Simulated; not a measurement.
TaS₂ (CdI2 type)

```
CELL_PARAMETERS angstrom
      3.32937     0.00000     0.00000
     -1.66469     2.88332     0.00000
      0.00000     0.00000     5.78619
ATOMIC_POSITIONS crystal
  Ta 0.00000 0.00000 0.00000
  S  0.33333 0.66667 0.26690
  S  0.66667 0.33333 0.73310
```

In each cell atom 3 (S, nearest neighbour Ta at 2.466 Å; its periodic images, 3.3 Å or more away, move with it) moves by s·(0.000, 0.000, 1.000) (along Cartesian z), the rest being held.

These are PBE-D3(BJ) (plane waves to 420 eV, PAW, scalar-relativistic) values and carry that method's errors. k mesh 13×13×7 (Γ-centred), Fermi-Dirac smearing 0.05 eV. Energies are smeared free energies. Compression counts positive. With partly filled bands, energies and forces of such displacements shift with the k mesh and the smearing. F∥ is the force on the atom along that direction. Spin-orbit coupling is left out, though Ta is heavy. TaS2 is run without spin polarisation. TaS2 was relaxed with its symmetry unable to fall. The PAW data are the program's earlier set. The zero of ΔE is the undisplaced structure.

| s (Å) | ΔE (meV/cell) | P (GPa) | F∥ (eV/Å) |
|---|---|---|---|
| -0.490 | 1288 | -12.7 | 4.305 |
| -0.392 | 884 | -11.4 | 3.902 |
| -0.294 | 531 | -9.6 | 3.275 |
| -0.196 | 250 | -7.1 | 2.412 |
| -0.098 | 66 | -3.9 | 1.312 |
| 0.000 | 0 | 0.0 | -0.005 |
| 0.098 | 72 | 4.7 | -1.500 |
| 0.196 | 299 | 10.1 | -3.144 |
| 0.294 | 692 | 16.3 | -4.894 |
| 0.392 | 1259 | 23.2 | -6.667 |
| 0.490 | 1994 | 30.7 | -8.296 |

Summary:

| Property | Result |
|---|---|
| Energy at s = 0.490 Å | 1994 meV/cell |
| Force along the line at s = -0.490 Å | 4.31 eV/Å |
| Symmetry of the curve | not even: the positive side lies higher at ±0.490 Å |
| Shape of the curve | a single well with its minimum at or next to zero displacement |
| Force constant k = d²E/ds² at s = 0 (finite differences) | 14.4 eV/Å² |
| Harmonic estimate at the end of the scan | ½ks² = 1729 meV/cell against the computed 1994 meV/cell, so the well is stiffer than harmonic there |

(A displaced cell: forces are minus the slopes of the energy, force constants its curvatures, and phonons follow from these.)
